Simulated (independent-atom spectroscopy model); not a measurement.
# X-ray reflectivity of Nb₂O₅ / SiO₂ / GaAs

Model calculation of the specular X-ray reflectivity by Parratt recursion with Névot-Croce roughness and Henke factors; no beam divergence or background; θ is the grazing angle of incidence, not 2θ. Photon energy 8047.8 eV; layers from the top.

```csv
layer,density (g/cm³),thickness (nm),roughness of its top (nm)
Nb₂O₅,4.41,2.05,0.68
SiO₂,1.97,13.6,0.68
GaAs,5.32,substrate,0.77
```

(θ (°), log₁₀ R): (0.100, -0.01), (0.150, -0.02), (0.200, -0.04), (0.250, -0.11), (0.300, -0.15), (0.350, -0.82), (0.400, -1.57), (0.450, -3.69), (0.500, -2.11), (0.550, -1.88), (0.600, -2.00), (0.650, -2.39), (0.700, -3.08), (0.750, -3.07), (0.800, -2.73), (0.850, -2.68), (0.900, -2.87), (0.950, -3.28), (1.000, -3.75), (1.050, -3.61), (1.100, -3.42), (1.150, -3.45), (1.200, -3.68), (1.250, -4.11), (1.300, -4.48), (1.350, -4.32), (1.400, -4.19), (1.450, -4.28), (1.500, -4.56), (1.550, -5.07), (1.600, -5.40), (1.650, -5.17), (1.700, -5.10), (1.750, -5.25), (1.800, -5.65), (1.850, -6.38), (1.900, -6.48), (1.950, -6.14), (2.000, -6.15), (2.050, -6.46), (2.100, -7.23), (2.150, -7.84), (2.200, -7.06), (2.250, -6.95), (2.300, -7.16), (2.350, -7.72), (2.400, -8.01), (2.450, -7.56), (2.500, -7.40), (2.550, -7.49), (2.600, -7.76), (2.650, -8.06), (2.700, -8.07), (2.750, -7.96), (2.800, -7.97), (2.850, -8.12), (2.900, -8.37), (2.950, -8.59), (3.000, -8.65), (3.050, -8.67)

The reflectivity stays below one half from 0.35° on. Away from its ends the grid shows 9 minima deeper than 0.02 in log₁₀ R, and log₁₀ R is -8.7 at 3.05°.
